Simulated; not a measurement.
K2MnF6:
```
CELL_PARAMETERS angstrom
      0.00000     4.05937     4.05937
      4.05937     0.00000     4.05937
      4.05937     4.05937     0.00000
ATOMIC_POSITIONS crystal
  K  0.25000 0.25000 0.25000
  K  0.75000 0.75000 0.75000
  Mn 0.00000 0.00000 0.00000
  F  0.77734 0.77734 0.22266
  F  0.22266 0.22266 0.77734
  F  0.22266 0.77734 0.77734
  F  0.77734 0.22266 0.22266
  F  0.77734 0.22266 0.77734
  F  0.22266 0.77734 0.22266
```
The run started spin-polarised and ended ferromagnetic, with 3 μB per cell.

Relaxed with r²SCAN. Special points in fractions of this cell's reciprocal vectors: Γ (0.000, 0.000, 0.000); X (0.500, 0.000, 0.500); U (0.625, 0.250, 0.625); K (0.375, 0.375, 0.750); L (0.500, 0.500, 0.500); W (0.500, 0.250, 0.750).

List the band energies nearest the valence-band maximum at these points for r²SCAN (plane waves, PAW).

In eV from the valence-band maximum; about four levels below and three above (degenerate sets whole), none deeper than 8.9 eV; points with the same levels are listed once.

| k | below | above |
|---|---|---|
| Γ ↑ | -0.95 -0.95 -0.95 -0.17 -0.17 -0.17 | 4.05 4.05 8.11 |
| X ↑ | -0.96 -0.29 0.00 0.00 | 3.68 4.05 10.40 |
| U ↑ | -1.03 -0.21 -0.05 -0.02 | 3.76 4.00 10.76 |
| L ↑ | -1.07 -0.18 -0.09 -0.09 | 3.94 3.94 10.29 |
| W ↑ | -1.10 -1.10 -0.13 -0.13 0.00 | 3.78 3.98 11.05 11.05 |
| Γ ↓ | -1.23 -1.23 -1.23 -0.78 -0.78 -0.78 | 3.91 3.91 3.91 |
| X ↓ | -1.37 -1.37 -1.11 -1.11 -0.80 | 3.88 4.02 4.02 |
| U ↓ | -1.34 -1.06 -1.04 -0.86 | 3.91 4.00 4.01 |
| L ↓ | -1.29 -1.29 -0.97 -0.97 -0.90 | 3.93 3.96 3.96 |
| W ↓ | -1.43 -1.11 -0.93 -0.93 | 3.95 3.95 4.02 |

Space group Fm-3m. The workflow started from a Materials Project entry (that database holds measured and hypothetical structures alike); the Crystallography Open Database copy checked does not list it. Whether it is the stable phase at ambient conditions was not checked. The r²SCAN relaxation kept the symmetry of its start; whether a distortion lowers the energy is not shown. Spin order of the final state: ferromagnetic, chosen from 3 collinear starts compared on coarse meshes (ties went to the first, and starts can fall back to one state), not a proven ground state. Other orbital occupations within this spin state were not tried. No Hubbard U is applied.

Potentials: the later of the program's two PAW sets.
